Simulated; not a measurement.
**Calculated ²⁰⁹Bi nuclear quadrupole resonance for Bi2Te3 at a changed volume**

Cell: a COD entry, relaxed with PBE at fixed cell and then changed (volume scaled by 0.94, ions relaxed).

```yaml
crystal:
  lattice:
    - [2.14823, 1.24028, 9.95815]
    - [-2.14823, 1.24028, 9.95815]
    - [0.00000, -2.48057, 9.95815]
  atoms:
    - { symbol: Bi, position: [0.40089, 0.40089, 0.40089] }
    - { symbol: Bi, position: [0.59911, 0.59911, 0.59911] }
    - { symbol: Te, position: [0.00000, 0.00000, 0.00000] }
    - { symbol: Te, position: [0.20707, 0.20707, 0.20707] }
    - { symbol: Te, position: [0.79293, 0.79293, 0.79293] }
```

Atoms are numbered from 1 in the order listed; like atoms form one site, named after its first atom.

Method: Kohn–Sham DFT, PBE, plane waves and PAW, scalar-relativistic, 420 eV cutoff, Γ-centred 12×12×12 k-points, Fermi–Dirac smearing 0.02 eV.

²⁰⁹Bi: I = 9/2, Q = -516.0 mb (year-2017 value). Static lattice, zero field.

Problem. The simulated lines lie at 2.29, 4.57, 6.86, 9.14 MHz. What are |C_Q|, η and |V_zz| at Bi?

Solution. For I = 9/2 and η = 0 the lines are |C_Q|/24 times 1, 2, 3 and 4; η shifts the lowest up most. Here |C_Q| = 54.9 MHz, η = 0.00 and |V_zz| = 4.40 × 10²¹ V/m². The calculation gives V_zz positive; the lines don't show the sign. The site has 6 Te at 3.04–3.20 Å.

An axis of threefold or higher order runs through Bi, so V_zz lies along it and η is zero.

Spin–orbit coupling is left out, which by the program's warning shifts gradients at and beside heavy atoms such as Bi by some per cent, and by up to a factor of two. Newer work puts Q(²⁰⁹Bi) near −420 mb, which would lower these couplings by about a fifth. With a gap of 0.3 eV on this mesh, the gradients can still move by some per cent as the k-mesh gets denser.

The relaxation (4 steps) took 4.6 min of wall time (4.5 min of CPU time) and 1.4 GiB at its peak, on 1 thread of Intel Xeon Platinum 8259CL CPU @ 2.50GHz (Skylake/Cascade Lake) (x86_64; 16 cores open to the job, memory cap 3.0 GiB, no GPU), a shared host with a load of 0.5 a core.
